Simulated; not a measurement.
Gd:
Space group P6₃/mmc (No. 194); a = 3.6402 Å, b = 3.6402 Å, c = 5.9079 Å, α = 90.00°, β = 90.00°, γ = 120.00°

| atom | site | symmetry | x | y | z |
|---|---|---|---|---|---|
| Gd | 2d | -6m2 | 0.6667 | 0.3333 | 0.2500 |
The run is spin-polarised.

Relaxed at zero pressure with plane-wave PAW r²SCAN.

The volume is raised by 3 % and shape and atoms relax at that volume. What pressure results, and how do the axes share the change?

-1.1 GPa; a 1.0 %, b 1.0 %, c 1.1 %; the energy rises by 3 meV/atom.

Give the new structure.


Space group P6₃/mmc (No. 194); a = 3.6750 Å, b = 3.6750 Å, c = 5.9706 Å, α = 90.00°, β = 90.00°, γ = 120.00°

```csv
atom,site,symmetry,x,y,z
Gd,2d,-6m2,0.6667,0.3333,0.2500
```

The phase is kept; no other phase was compared at this pressure.

Space group P6_3/mmc (hcp (Mg type)). The cell was relaxed with r²SCAN under the symmetry of its start. Magnetic state: ferromagnetic, chosen from 5 collinear starts compared on coarse meshes (ties went to the first, and starts can fall back to one state), not a proven ground state. Textbook magnetic order: ferromagnetic. Caveat: open 4f shells can settle in a state that is not the lowest. Other orbital occupations within this spin state were not tried. No Hubbard U is applied. Axis ratios of metals converge slowly with the k-mesh, so a and c are less sure than the volume. Scalar-relativistic: spin–orbit coupling is off unless named, which matters more the heavier the elements.

Potentials: the later of the program's two PAW sets.
